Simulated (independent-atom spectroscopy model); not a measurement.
X-ray reflectivity of BN / CeO₂ / Cr / Si

Model calculation of the specular X-ray reflectivity by Parratt recursion with Névot-Croce roughness and Henke factors; no beam divergence or background; θ is the grazing angle of incidence, not 2θ. Photon energy 10000 eV; layers from the top.

| layer | density (g/cm³) | thickness (nm) | roughness of its top (nm) |
| --- | --- | --- | --- |
| BN | 1.92 | 10.2 | 0.57 |
| CeO₂ | 7.13 | 1.71 | 0.29 |
| Cr | 6.34 | 3.48 | 0.57 |
| Si | 2.33 | substrate | 0.84 |

```
θ (°)  log₁₀ R
  0.1     0.00
 0.15    -0.01
  0.2    -0.16
 0.25    -0.60
  0.3    -0.96
 0.35    -1.02
  0.4    -1.19
 0.45    -1.54
  0.5    -2.05
 0.55    -2.49
  0.6    -2.66
 0.65    -2.85
  0.7    -3.14
 0.75    -3.30
  0.8    -3.34
 0.85    -3.50
  0.9    -3.68
 0.95    -3.58
    1    -3.43
 1.05    -3.43
  1.1    -3.58
 1.15    -3.86
  1.2    -4.20
 1.25    -4.39
  1.3    -4.37
 1.35    -4.34
  1.4    -4.36
 1.45    -4.46
  1.5    -4.62
 1.55    -4.79
  1.6    -4.86
 1.65    -4.82
  1.7    -4.79
 1.75    -4.83
  1.8    -4.94
 1.85    -5.11
  1.9    -5.27
 1.95    -5.35
    2    -5.35
 2.05    -5.35
  2.1    -5.39
 2.15    -5.48
  2.2    -5.59
 2.25    -5.70
  2.3    -5.76
 2.35    -5.78
  2.4    -5.81
 2.45    -5.86
  2.5    -5.94
 2.55    -6.03
  2.6    -6.12
 2.65    -6.18
  2.7    -6.22
 2.75    -6.26
  2.8    -6.32
 2.85    -6.39
  2.9    -6.47
 2.95    -6.54
    3    -6.60
 3.05    -6.66
```

The reflectivity stays below one half from 0.25° on. Away from its ends the grid shows 3 minima deeper than 0.02 in log₁₀ R, and log₁₀ R is -6.7 at 3.05°.
